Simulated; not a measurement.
Input and command of a plane-wave DFT calculation:

```yaml
crystal:
  lattice:
    - [-2.6827568607, 0.0, 0.0]
    - [0.0, -2.6827568607, 0.0]
    - [0.0, 0.0, 19.9788666176]
  atoms:
    - { symbol: Zn, position: [0.5, 0.5, 0.0455692259] }
    - { symbol: Zn, position: [0.5, 0.5, 0.3954105579] }
    - { symbol: Zn, position: [0.5, 0.5, 0.2131734232] }
    - { symbol: Zn, position: [0.5, 0.5, 0.5630147552] }
    - { symbol: Cu, position: [1.0, 0.0, 0.6541333225] }
    - { symbol: Cu, position: [1.0, 0.0, 0.3042919905] }
    - { symbol: Ni, position: [1.0, 1.0, 0.1293713246] }
    - { symbol: Ni, position: [1.0, 1.0, 0.4792126565] }
basis:
  ecutwfc: 420
kpoints:
  mp_grid: { grid: [17, 17, 4] }
hamiltonian:
  xc: pbe
scf:
  occupations: { method: gaussian, width: 0.15 }
output:
  forces: true
  stress: true
  eigenvalues: true
```

```bash
dft run input.yaml --threads 2 --pin off --max-ram 5120MiB --backend cpu --events-out ev --progress --plain --runs-dir out
```

Processor: Arm Neoverse V1, 2 threads, on a host shared with other jobs.

Estimate time, memory and problem size.

About 100 s on 2 threads of Arm Neoverse V1, with other jobs on the host, peak memory 1.2 GiB. It solves 74 bands at 135 k points (the mesh reduced by the symmetry that the task leaves, which can be less than the crystal's) with about 2823 plane waves, in 9 SCF iterations.
